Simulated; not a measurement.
Relaxed-ion elastic tensor of TiC$_{2}$ in space group P6/mmm (No. 191; Ti on 1a, C on 2d) in GPa (Voigt order), PBEsol (plane waves, PAW); density 5.18 g/cm³, 7.68 Å³ per atom.

```tsv
	1	2	3	4	5	6
1	629	301	169	0.0	0.0	0.0
2	301	629	169	0.0	0.0	0.0
3	169	169	274	0.0	0.0	0.0
4	0.0	0.0	0.0	-8.1	0.0	0.0
5	0.0	0.0	0.0	0.0	-8.1	0.0
6	0.0	0.0	0.0	0.0	0.0	164
```

Is the crystal mechanically stable?

No: the smallest eigenvalue of C is -8.1 GPa.

The start of the workflow was typed in or built on a structure type; neither database checked (COD, Materials Project) lists it. Whether it is the stable phase at ambient conditions was not checked. The cell was relaxed with PBEsol under the symmetry of its start. At this level the phase is dynamically unstable (imaginary phonons). The run is not spin-polarised. The volume moved by 18 % from the start of the relaxation. Its formation energy is positive at this level, so the cell may be metastable or incomplete. As this level gives no gap, shear constants depend on the k-mesh and smearing (Fermi–Dirac, 0.1 eV here). On the denser mesh and wider smearing of the elastic run this cell carries a stress of 0.3 GPa.

Potentials: the earlier of the program's two PAW sets. The files were generated under PBE; for other functionals the program regenerates the frozen cores, and for LDA and PBEsol the local potential too.
